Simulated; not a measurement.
MgS (rock salt)

Space group Fm-3m (No. 225); a = b = c = 5.2297 Å, α = β = γ = 90.00°

```csv
atom,site,symmetry,x,y,z
Mg,4b,m-3m,0.5000,0.5000,0.5000
S,4a,m-3m,0.0000,0.0000,0.0000
```
(The calculation used a cell of 2 atoms; values per cell refer to that cell.)

E(V) scan at fixed shape, V₀ the volume above. Symmetry pins the atoms to their sites.

Level of theory: PBE (plane waves to 420 eV, PAW, scalar-relativistic). k mesh 11×11×11 (Γ-centred), Fermi-Dirac smearing 0.05 eV. The energy includes the smearing's −TS. Compression counts positive. MgS was relaxed with its symmetry unable to fall. The relaxation of MgS began in P3_121 and ended in this group. ΔE is measured from the relaxed starting cell.

The scan covers V/V₀ from 0.900 to 1.100 in 9 points.

**Question.** What is the fitted pressure derivative B₀′?

**Answer.** 4.1.

**Question.** What bulk modulus B₀ follows from a third-order Birch-Murnaghan fit?

**Answer.** 73.9 GPa.

(A scan under strain: stresses follow from slopes of the energy per volume, elastic moduli from its curvatures.)
